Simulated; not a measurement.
SiRh, in the lowest of the structures calculated here: P2₁/c (No. 14), mP8; a = 4.5713 Å, b = 4.5705 Å, c = 5.5312 Å, α = 90.00°, β = 116.11°, γ = 90.00°; Si 4e (0.208, 0.148, 0.435); Rh 4e (0.300, 0.854, 0.114). These are PBEsol (plane waves to 420 eV, PAW, scalar-relativistic) values and carry that method's errors. Element references, the lowest calculated here: Rh (Fm-3m), Si (Fd-3m).

Total energies (eV/atom, σ → 0; comparable only within this code, potentials and settings):

| phase | E (eV/atom) |
|---|---|
| SiRh (P2₁/c) | -3481.011 |
| Rh (Fm-3m) | -6338.746 |
| Si (Fd-3m) | -621.492 |
| SiRh2 (Pnma) | -4433.770 |

Q: What is the formation energy of this P2₁/c form of SiRh from the elements?

A: E_f = -3481.011 − [1 × (-621.492) + 1 × (-6338.746)] / 2 = -0.89 eV/atom (-1.8 eV per formula unit).

Q: Is it stable against the other phases calculated?

A: Yes: the most favourable decomposition, SiRh → 0.5 SiRh2 + 0.5 Si (SiRh2 Pnma, Si Fd-3m), costs 0.31 eV/atom.

Q: Over what range of chemical potentials is SiRh stable among the phases calculated here? Give the corners of its window as Δμ = μ − μ(element).

A: 
```json
[
 {"in equilibrium with": "Si", "Δμ(Rh) (eV)": "-1.78", "Δμ(Si) (eV)": "0.00"},
 {"in equilibrium with": "SiRh2", "Δμ(Rh) (eV)": "-0.54", "Δμ(Si) (eV)": "-1.24"}
]
```

At every corner Σ nΔμ equals the formation energy, about -1.8 eV per formula unit; the corners also carry the functional's error in the formation energies.

Hull of the energies calculated here, no anion corrections, zero temperature, no zero-point energy; an uncalculated phase could lie lower. SiRh is best known in the cubic FeSi-type structure (P2₁3), which is not in the table, so these values don't show that P2₁/c is its ground state. Other known silicides, such as Rh5Si3, Rh4Si5 and Rh3Si4, were not calculated, so the real margin against decomposition and the real window are probably smaller. Values are rounded to 0.01 eV/atom. The compounds carry no spin polarisation.
